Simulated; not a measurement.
Input file for the program:

Input:
```yaml
crystal:
  lattice:
    - [1.4218646508, -4.8128142245, 0.0]
    - [1.4218646508, 4.8128142245, 0.0]
    - [0.0, 0.0, 4.175354389]
  atoms:
    - { symbol: Al, position: [0.5859919619, 0.4140080381, 0.25] }
    - { symbol: Ir, position: [0.8489692262, 0.1510307738, 0.25] }
    - { symbol: Al, position: [0.4140080381, 0.5859919619, 0.75] }
    - { symbol: Ir, position: [0.1510307738, 0.8489692262, 0.75] }
kpoints:
  mp_grid: { grid: [15, 15, 10] }
  band_path:
    path:
      - [[0.0, 0.0, 0.0], [-0.5, 0.5, 0.0], [-0.2718201799, 0.7281798201, 0.0]]  # Γ-Y-C_0
      - [[0.2718201799, 0.2718201799, 0.0], [0.0, 0.0, 0.0], [0.0, 0.0, 0.5], [0.2718201799, 0.2718201799, 0.5]]  # Σ_0-Γ-Z-A_0
      - [[-0.2718201799, 0.7281798201, 0.5], [-0.5, 0.5, 0.5], [-0.5, 0.5, 0.0]]  # E_0-T-Y
      - [[0.0, 0.0, 0.0], [0.0, 0.5, 0.0], [0.0, 0.5, 0.5], [0.0, 0.0, 0.5], [-0.5, 0.5, 0.5]]  # Γ-S-R-Z-T
    npoints: 10
basis: { xc_grid: 2 }
hamiltonian:
  xc: pbe
  pseudopotentials: { paw: { folder: ./paw }, kind: paw }
scf:
  n_extra_bands: 8
  convergence: { dr2_threshold: 0.0000000001 }
  occupations: { method: gaussian, width: 0.1 }
checkpoint: { write: metal.run }
output:
  forces: true
  stress: true
  eigenvalues: true
  cutoff_correction: 700 eV
  dos:
    e_range: [-15.0, 12.0]
    de: 0.05
    nscf_kmesh: { grid: [23, 23, 15] }
    projected: { site_lists: { cell: [Al, Ir] } }
```

Output (shortened):

```
Pseudopotential: Al, paw, valence charge 3
Pseudopotential: Ir, paw, valence charge 17
Functional definition: PBE
Crystal: 4 atoms, lattice volume = 57.145 Å³
Basis set: ecut = 420 eV, 1113 PW (Γ), exchange–correlation on 72×72×60 points (8 copies of the dense FFT grid, shifted against one another)
Bands: 28, of which v1, the nominal top of the filled ones, is band 20 counted from 1 (19 counted from 0)
Symmetry: 8 space group operations
Space group: Cmcm (ITA 63), of the structure as read, at distance tolerance 3.9e-5 Å
k-points: 384 of 2250
SCF iter   1: F=—  HF=-24951.475283 eV  |F-HF|=—  |Δ(HF+E_count)|=         —  Δρ=3.54e-2  dr2=8.32e-1  ethr=3.10e-3  ⟨swp⟩=5.3  Hψ=44421  notcnv=0  defer=29
preconditioner: auto → Kerker (q_TF=auto, 2.571 Å⁻¹)
SCF iter   2: F=—  HF=-24951.322100 eV  |F-HF|=—  |Δ(HF+E_count)|=   1.53e-1  Δρ=2.19e-2  dr2=3.22e-1  ethr=2.08e-3  ⟨swp⟩=2.0  Hψ=15972  notcnv=0  defer=798
SCF iter   3: F=—  HF=-24951.198443 eV  |F-HF|=—  |Δ(HF+E_count)|=   1.24e-1  Δρ=3.84e-3  dr2=1.08e-2  ethr=8.06e-4  ⟨swp⟩=2.1  Hψ=15735  notcnv=0  defer=812
SCF iter   4: F=—  HF=-24951.194694 eV  |F-HF|=—  |Δ(HF+E_count)|=   3.75e-3  Δρ=8.21e-4  dr2=3.50e-4  ethr=2.69e-5  ⟨swp⟩=2.4  Hψ=14024  notcnv=0  defer=812
SCF iter   5: F=—  HF=-24951.194553 eV  |F-HF|=—  |Δ(HF+E_count)|=   1.41e-4  Δρ=1.46e-4  dr2=1.37e-5  ethr=8.75e-7  ⟨swp⟩=2.0  Hψ=14672  notcnv=0  defer=812
SCF iter   6: F=—  HF=-24951.194519 eV  |F-HF|=—  |Δ(HF+E_count)|=   3.39e-5  Δρ=3.05e-5  dr2=6.52e-7  ethr=3.43e-8  ⟨swp⟩=2.3  Hψ=16018  notcnv=0  defer=812
SCF iter   7: F=—  HF=-24951.194520 eV  |F-HF|=—  |Δ(HF+E_count)|=   8.49e-7  Δρ=4.66e-6  dr2=1.22e-8  ethr=1.63e-9  ⟨swp⟩=2.5  Hψ=14834  notcnv=0  defer=812
SCF iter   8: F=—  HF=-24951.194520 eV  |F-HF|=—  |Δ(HF+E_count)|=   1.90e-9  Δρ=8.89e-7  dr2=3.97e-10  ethr=3.05e-11  ⟨swp⟩=2.4  Hψ=14529  notcnv=0  defer=812
SCF iter   9: F=-24951.194520 eV  HF=-24951.194520 eV  |F-HF|=0.00e0  |Δ(HF+E_count)|=  1.09e-11  Δρ=1.53e-7  dr2=1.55e-11  ethr=1.00e-12  ⟨swp⟩=8.6  Hψ=44685  notcnv=0
SCF 1 converged in 9 iterations: F = -24951.194520 eV  dr2 = 1.55e-11
NSCF: frozen V_eff on 114 k-points
NSCF: frozen V_eff on 1152 k-points
SCF converged after 9 iterations
Free energy (F): -24951.194520 eV
Harris-Foulkes:  -24951.194520 eV  (|F-HF|=0.00e0)
Internal energy: -24951.186817 eV  (E = F + TS)
E sigma→0 (E₀):  -24951.190668 eV
Entropy (-TS):   -0.007703 eV (-1.926 meV/atom)
Estimated correction to a cutoff of 700 eV: -0.003629 eV
Fermi energy:    16.834063 eV
--- Per-component energies (eV) ---
  E_band       = -364.528721
  E_kinetic    = 1136.207036
  E_local      = -3540.090594  (includes V_loc(G=0)·N_el)
  E_nonlocal   = 400.027904
  E_hartree    = 1392.797880
  E_xc         = -539.157282
  E_vxc        = -575.950789  (∫ρ·V_xc dr)
  E_paw        = -19470.603257  (= ΣΔE_a)
  E_vpaw       = -570.318594  (= ΣTr[D̂ρ^β])
  E_aug_tail   = 0.000706  (compensation charges beyond the density's cutoff)
  E_ewald      = -4330.369209
  E_smearing   = -0.007703  (= −TS)
  E_closure    = 0.000000  (closes the sum)
  Σ components = -24951.194520   (vs F -24951.194520, Δ=0.00e0)
  [band-id]    e_kinetic+e_local+e_nonlocal+2·e_hartree+e_vxc+e_vpaw+e_augmentation_tail = -364.528572   (vs E_band -364.528721, Δ=1.49e-4)
--- Forces (eV/Å), atoms counted from 1 ---
  atom   1  Al     0.00000000    -0.00039627     0.00000000
  atom   2  Ir     0.00000000    -0.00019926     0.00000000
  atom   3  Al     0.00000000     0.00039627     0.00000000
  atom   4  Ir     0.00000000     0.00019926     0.00000000
  max |Σ_I F_I| component: 1.08e-19 eV/Å
--- Stress (GPa, compression-positive) ---
       -0.001814       0.000000       0.000000
        0.000000       0.001406       0.000000
        0.000000       0.000000       0.004138
  P = ⅓ Tr σ = 0.0012 GPa (0.012 kbar)
--- Band table (eV; the first three rows and the last of 384) ---
  k-point 0: bands = ["-74.8932", "-74.8884", "-31.7944", "-31.7811", "-31.7336", "-31.7141", "-31.6645", "-31.6443", "5.7771", "9.8501", "11.5466", "12.4070", "12.6581", "13.0955", "15.1801", "15.4726", "15.5618", "15.7528", "15.8095", "15.8533", "16.1029", …
  k-point 1: bands = ["-74.8931", "-74.8885", "-31.7939", "-31.7815", "-31.7333", "-31.7149", "-31.6640", "-31.6448", "5.8780", "9.8949", "11.4279", "12.4329", "12.5833", "13.1123", "14.7947", "15.3670", "15.5832", "15.6347", "15.8464", "15.9283", "16.2037", …
  k-point 2: bands = ["-74.8928", "-74.8889", "-31.7927", "-31.7827", "-31.7324", "-31.7173", "-31.6626", "-31.6463", "6.1772", "9.9485", "11.1219", "12.3823", "12.5220", "13.1615", "14.2596", "15.2079", "15.4343", "15.4648", "15.9558", "16.1252", "16.3554", …
  k-point 383: bands = ["-74.8908", "-74.8908", "-31.7977", "-31.7977", "-31.7170", "-31.7170", "-31.6544", "-31.6544", "8.8755", "8.8755", "10.5939", "10.5939", "12.8799", "12.8799", "14.0361", "14.0361", "15.3450", "15.3450", "16.0817", "16.0817", …
```

Cost: about 2.6 core-minutes (a rough figure) on shared cores.

The start of the workflow was typed in or built on a structure type; neither database checked (COD, Materials Project) lists it. Its standing as an ambient phase is unchecked. Symmetry was held in the PBE relaxation; whether a distortion lowers the energy is not shown. The run is not spin-polarised. Scalar-relativistic: spin–orbit coupling is off unless named, which matters more the heavier the elements.

Potentials: the earlier of the program's two PAW sets.

The program is a plane-wave DFT code.
